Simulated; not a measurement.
YI (P-3m1), the program, DFT, LDA, PAW with the program's default frozen-core files, scalar-relativistic.

Command: `dft run input.yaml --threads 2 --pin off --max-ram 6144MiB --backend cpu --events-out ev --progress --plain --runs-dir out`

```yaml
crystal:
  lattice:
    - [4.0587432498, 0.0, 0.0]
    - [-2.0293716249, 3.5149747617, 0.0]
    - [0.0, 0.0, 10.5255022]
  atoms:
    - { symbol: "Y", position: [0.6666666667, 0.3333333333, 0.626727], spin: 0.3 }
    - { symbol: "Y", position: [0.3333333333, 0.6666666667, 0.373273], spin: 0.3 }
    - { symbol: I, position: [0.3333333333, 0.6666666667, 0.819975] }
    - { symbol: I, position: [0.6666666667, 0.3333333333, 0.180025] }
magnetization:
  spin_polarized: true
kpoints:
  mp_grid: { grid: [7, 7, 3] }
scf:
  occupations: { method: fermi_dirac, width: 0.05 }
  lower_state_search: "off"
hamiltonian:
  xc: lda
  pseudopotentials: { kind: paw }
output:
  eigenvalues: false
  eigenstates:
    nscf_kmesh: { grid: [7, 7, 3] }
    top_band: c3
    magnetocrystalline_anisotropy: {}
  write_density: true
  write_potential: true
  elf: true
  volumetric_format: npy
```

Problem. How does this run end?

Solution. The ground state converged, and the step after it failed. Too few bands are carried for what is asked.
```
settings of this run that can trade accuracy for cost: output.eigenvalues: false. Do not mix this run's numbers with those of runs without the same settings; the input reference describes each key
Engine: dft
Pseudopotentials: kind: paw
Pseudopotential: Y, paw, valence charge 11, recommended cutoff 420 eV (normal), Y.paw
Pseudopotential: I, paw, valence charge 17, recommended cutoff 420 eV (normal), I.paw
Functional definition: SPW92
  exchange = slater_x
  correlation = pw_c
Crystal: 4 atoms, lattice volume = 150.161 Å³
Basis set: ecut = 420 eV, 2927 PW (Γ)
Bands: 34, of which v1, the nominal top of the filled ones, is band 28 counted from 1 (27 counted from 0)
Symmetry: 12 space group operations
Space group: P-3m1 (ITA 164), of the structure as read, at distance tolerance 5.3e-5 Å
Magnetic group: BNS 164.85 (UNI 1315), of the structure as read, at distance tolerance 5.3e-5 Å
k-points: 20 of 147
Non-local potential: Y, projectors of the file, l = 0: 3, l = 1: 2, l = 2: 2, l = 3: 1
Non-local potential: I, projectors of the file, l = 0: 2, l = 1: 2, l = 2: 2, l = 3: 2
PAW form: soft (Blöchl's): semilocal exchange-correlation on the pseudo side does not see the compensation charge
PAW frozen core: Y, regenerated for the run's functional, and the local potential with it (the file was generated under x = pbe(κ = 0.804, μ = 0.2195149727645171), c = pbe(β = 0.06672455060314922))
PAW frozen core: I, regenerated for the run's functional, and the local potential with it (the file was generated under x = pbe(κ = 0.804, μ = 0.2195149727645171), c = pbe(β = 0.06672455060314922))
PAW one-centre angular grid: Y, 590 points (default); XC on 64 Gauss nodes
PAW one-centre angular grid: I, 590 points (default); XC on 64 Gauss nodes
Initial density: superposition of atomic densities (chi_scale 0.1, normalization cell, long waves 81 % of neutral atoms (reshape's long-wave potential 1.81 eV rms, cloud 3.29 Å wide))
Starting moments: Σ|m| = 0.6 μB on 2 of 4 sites
Initial wavefunctions: pseudopotential atomic-orbital guess
Functional: x = slater, c = lda
SCF iter   1: F=—  HF=-22228.672999 eV  |F-HF|=—  |Δ(HF+E_count)|=         —  Δρ=7.17e-2 (↑6.61e-2 ↓7.17e-2)  dr2=3.26e2  dr2_m=3.88e-2  M=0.194 μB ∫|m|=0.211 μB  β_m=0.30  ethr=3.10e-3  ⟨swp⟩=7.1  Hψ=5449  notcnv=0
preconditioner: auto → Kerker (q_TF=auto, 2.315 Å⁻¹)  [metal: Δε(μ)=0.025 eV  Ē_g=4.524 eV  σ=0.050 eV  W_gap=0.12  n_scr=36 (ndim 8)  ℏωp=13.6 eV  f_vac=0.069  D(μ)=4.66/eV (n_scr^D=36)]
spin=Collinear: Kerker preconditioning applied to the charge; magnetization (m = ρ↑ − ρ↓) channel mixes plain (no charge-response kernel on spin).
[...]
SCF iter  20: F=—  HF=-22206.127715 eV  |F-HF|=—  |Δ(HF+E_count)|=   2.32e-8  Δρ=2.34e-6 (↑1.68e-6 ↓2.34e-6)  dr2=2.20e-7  dr2_m=1.94e-9  M=1.168 μB ∫|m|=1.171 μB  β_m=0.90  ethr=1.02e-9  ⟨swp⟩=2.2  Hψ=1496  notcnv=0  defer=1
iter 21 did not close the SCF: its close was put off for a magnetic moment that had not settled (scf_convergence_deferred on its scf_iter line)
SCF iter  21: F=-22206.127714 eV  HF=-22206.127714 eV  |F-HF|=2.55e-8  |Δ(HF+E_count)|=   9.71e-8  Δρ=1.07e-6 (↑1.07e-6 ↓7.35e-7)  dr2=3.20e-8  dr2_m=4.71e-10  M=1.168 μB ∫|m|=1.171 μB  β_m=0.95  ethr=1.79e-10  ⟨swp⟩=10.3  Hψ=6208  notcnv=0
[...]
Magnetization: 1.1678 μB (28.5839 up, 27.4161 down)
Absolute magnetization: 1.1704 μB (∫|ρ↑−ρ↓|, with the PAW one-centre terms)
Spin contamination: 0.0048 ħ² per cell (⟨S²⟩ above its minimum at these occupations)
Per-site moments (μB) at R_I (Å): [(0.2544380668952389, 1.2799749007014003), (0.25443806689523907, 1.2799749007014005), (0.018389712907571593, 1.2799749007014003), (0.018389712907571586, 1.2799749007014005)]
Free energy (F): -22206.127714 eV
Harris-Foulkes:  -22206.127714 eV  (|F-HF|=5.02e-10)
Internal energy: -22206.097043 eV  (E = F + TS)
E sigma→0 (E₀):  -22206.112379 eV
Entropy (-TS):   -0.030671 eV (-7.668 meV/atom)
Fermi energy:    7.716063 eV
--- Per-component energies (eV) ---
  E_band       = -1037.672584
  E_kinetic    = 988.274195
  E_local      = -5517.537923  (includes V_loc(G=0)·N_el)
  E_nonlocal   = -63.629373
  E_hartree    = 2580.582985
  E_xc         = -596.858381
  E_vxc        = -652.920967  (∫ρ·V_xc dr)
  E_paw        = -14768.890384  (= ΣΔE_a)
  E_vpaw       = -953.022689  (= ΣTr[D̂ρ^β])
  E_aug_tail   = 0.000113  (compensation charges beyond the density's cutoff)
  E_ewald      = -4830.259877
  E_core_change = 2.221602  (= ΣΔE_core)
  E_smearing   = -0.030671  (= −TS)
  E_closure    = 0.000000  (closes the sum)
  Σ components = -22206.127714   (vs F -22206.127714, Δ=0.00e0)
--- Band table (eV; the first three rows and the last of 40) ---
  k-point 0 ↑: bands = ["-38.1147", "-38.1147", "-38.1146", "-38.1146", "-38.1133", "-38.1132", "-38.1023", "-38.1023", "-38.1022", "-38.1022", "-35.4393", "-35.4038", "-15.6005", "-15.4353", "-15.4353", "-15.3712", "-15.3712", "-15.3573", "-6.3458", "-6.2055", "2.4208", "3.4924", "5.1917", "5.1917", "5.1928", "5.1928", "5.7424", "7.6021", "8.6063", "8.6063", "9.1679", "9.1679", "9.2371", "10.5519"]
  k-point 1 ↑: bands = ["-38.1147", "-38.1147", "-38.1146", "-38.1146", "-38.1133", "-38.1132", "-38.1023", "-38.1023", "-38.1022", "-38.1022", "-35.4393", "-35.4038", "-15.6005", "-15.4353", "-15.4353", "-15.3712", "-15.3712", "-15.3573", "-6.3322", "-6.2200", "2.6136", "3.1523", "5.1443", "5.1443", "5.2424", "5.2424", "6.1599", "7.3081", "8.6097", "8.6097", "9.1392", "9.1392", "9.2380", "10.2658"]
  k-point 2 ↑: bands = ["-38.1148", "-38.1148", "-38.1147", "-38.1146", "-38.1132", "-38.1131", "-38.1023", "-38.1022", "-38.1020", "-38.1020", "-35.4360", "-35.4036", "-15.5891", "-15.4786", "-15.4449", "-15.3954", "-15.3740", "-15.3436", "-6.2591", "-6.1319", "2.6306", "3.6154", "4.3986", "4.5324", "5.0495", "5.0940", "6.0598", "7.6346", "8.3131", "8.5925", "8.6722", "9.4104", "9.5794", "10.3673"]
  k-point 19 ↓: bands = ["-38.1117", "-38.1117", "-38.1113", "-38.1112", "-38.1082", "-38.1082", "-38.1003", "-38.1003", "-38.0999", "-38.0999", "-35.2758", "-35.2695", "-15.4066", "-15.4051", "-15.3699", "-15.2724", "-15.2162", "-15.1824", "-5.7642", "-5.7397", "2.9540", "3.0305", "3.5458", "3.6282", "3.9941", "4.1208", "7.2045", "7.8557", "7.9263", "9.0995", "9.3960", "10.5133", "10.7907", "11.0127"]
settings of this run that can trade accuracy for cost: output.eigenvalues: false. Do not mix this run's numbers with those of runs without the same settings; the input reference describes each key
Error: eigenstates: no magnetocrystalline anisotropy is made: the bands end 0.9 eV over the Fermi level, and the spin–orbit coupling is known for bands that end 20 eV over it or higher: raise output.eigenstates.top_band. The table stands
```

Run time: the run behind this (4 atoms in its input) lasted 18 s of wall time on 2 threads of Arm Neoverse V1, with a peak memory of 0.48 GiB. The host was shared, so the time is rough. The program was a development build.
